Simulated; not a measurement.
MoN₂:
```
MoN2
1.0
    1.48574     0.85779     4.48723
   -1.48574     0.85779     4.48723
    0.00000    -1.71558     4.48723
Mo N
1 2
Cartesian
  0.00000   0.00000  13.45859
  0.00000   0.00000   5.56827
  0.00000   0.00000   3.40058
```
Starting moments (μB, in the order of the atoms Mo N N): 0.0 0.5 0.4.

Relaxed with PBEsol. Special points in fractions of this cell's reciprocal vectors: Γ (0.000, 0.000, 0.000); T (0.500, 0.500, 0.500); H2 (0.809, 0.191, 0.500); H0 (0.500, -0.191, 0.191); L (0.500, 0.000, 0.000); S0 (0.346, -0.346, 0.000); S2 (0.654, 0.000, 0.346); F (0.500, 0.000, 0.500).

List the band energies nearest the Fermi level at these points for plane-wave PAW PBEsol.

In eV from the Fermi level; about four levels below and three above (degenerate sets whole), none deeper than 8.9 eV; points with the same levels are listed once.

```
k                             below                above
----  -----------------------------  -------------------
Γ ↑         -5.06 -5.06 -2.95 -2.95  1.02 1.96 3.51 3.51
T ↑   -5.11 -5.11 -2.84 -2.84 -1.62       2.39 3.64 3.64
H2 ↑        -3.74 -2.16 -0.71 -0.59       0.90 4.97 4.99
L ↑         -4.62 -3.72 -2.08 -0.24       0.27 2.59 3.01
S0 ↑        -3.75 -1.94 -0.83 -0.57       0.81 5.00 5.08
F ↑         -4.38 -3.79 -2.39 -0.83       0.06 2.62 2.87
Γ ↓         -4.85 -4.85 -2.68 -2.68  2.16 2.36 3.71 3.71
T ↓         -4.73 -2.57 -2.57 -0.76       3.01 3.84 3.84
H2 ↓        -3.54 -3.23 -1.69 -0.53       0.18 1.03 5.21
L ↓         -4.37 -4.27 -3.39 -1.75       0.39 0.96 2.73
S0 ↓        -3.68 -3.20 -1.51 -0.50       0.08 0.94 5.23
F ↓         -4.09 -3.21 -2.06 -0.01       0.52 2.77 2.95
```

Space group R3m. The start of the workflow was typed in or built on a structure type; neither database checked (COD, Materials Project) lists it. Its standing as an ambient phase is unchecked. The cell was relaxed with PBEsol under the symmetry of its start; whether a distortion lowers the energy is not shown. Spin order of the final state: ferromagnetic, the only order run, not a proven ground state. The moment sits almost wholly on the two N atoms, not on Mo; antiparallel N moments were not tried. Its formation energy is positive at this level, so the cell may be metastable or incomplete. No Hubbard U is applied. A crystal of weakly bound layers computed without a dispersion correction: the cell and the soft elastic constants depend strongly on that. Scalar-relativistic: spin–orbit coupling is off unless named, which matters more the heavier the elements.

Potentials: the earlier of the program's two PAW sets. The files were generated under PBE; for other functionals the program regenerates the frozen cores, and for LDA and PBEsol the local potential too.
